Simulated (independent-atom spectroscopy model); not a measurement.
## Li₃FeO₂F: X-ray fluorescence

Material: Li₃FeO₂F, density 2.767 g/cm³ (from a DFT-relaxed cell). Calculated with the Sherman equation for a thick sample under monochromatic light: primary fluorescence only, ideal detector. Only a fixed set of main lines is modelled (Kα, Kβ; from Sc Lℓ, Lη, Lα, Lβ1-4,6,15, Lγ1-3; from Gd Mα and Mβ, which are rough), and Siegbahn partners within 80 eV are merged at their weighted mean. Lines under 1 keV or 0.3 % are left out.

Input settings:

```yaml
task: "xrf"
elements: ["Li", "Fe", "O", "F"]
counts: [3, 1, 2, 1]
density: 2.767   # g/cm^3
photon_energy: 40.0   # keV
incidence_angle: 60   # deg
take_off_angle: 40   # deg
```

Conditions: 40 keV photons, incidence 60°, take-off 40° from the surface.

```
energy (keV)  assignment  relative intensity  depth (μm)
       6.400    Fe Kα1,2               100.0          54
       7.058    Fe Kβ1,3                17.5          71
```

The depth is the 1/e sampling depth of each line in this geometry.

No peak is listed for Li, O, F: its lines are not excited, lie outside the range or fall under the cut.
